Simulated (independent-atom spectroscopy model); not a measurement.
X-ray reflectivity of CeO₂ / Fe / WO₃ / GaN

Simulated: specular X-ray reflectivity by Parratt recursion with Névot-Croce roughness and Henke factors; no beam divergence or background; θ is the grazing angle of incidence, not 2θ. Photon energy 10000 eV; layers from the top.

```
layer  density (g/cm³)  thickness (nm)  roughness of its top (nm)
 CeO₂             7.01            27.9                       0.31
   Fe             7.64            1.93                       0.19
  WO₃             6.37            1.72                       0.23
  GaN             6.15       substrate                       0.57
```

```
θ (°)  log₁₀ R
 0.08    -0.02
 0.11    -0.04
 0.14    -0.05
 0.17    -0.06
  0.2    -0.08
 0.23    -0.11
 0.26    -0.18
 0.29    -0.41
 0.32    -0.86
 0.35    -1.12
 0.38    -1.46
 0.41    -1.43
 0.44    -1.84
 0.47    -1.97
  0.5    -1.83
 0.53    -2.18
 0.56    -2.54
 0.59    -2.18
 0.62    -2.30
 0.65    -2.94
 0.68    -2.69
 0.71    -2.45
 0.74    -2.78
 0.77    -3.46
  0.8    -2.84
 0.83    -2.74
 0.86    -3.23
 0.89    -3.66
 0.92    -3.02
 0.95    -3.03
 0.98    -3.65
 1.01    -3.77
 1.04    -3.22
 1.07    -3.30
  1.1    -4.01
 1.13    -3.90
 1.16    -3.44
 1.19    -3.56
 1.22    -4.30
 1.25    -4.06
```

The reflectivity stays below one half from 0.29° on. Away from its ends the grid shows 9 minima deeper than 0.02 in log₁₀ R, and log₁₀ R is -4.1 at 1.25°. Above the critical angle this step would barely resolve the fastest fringes.
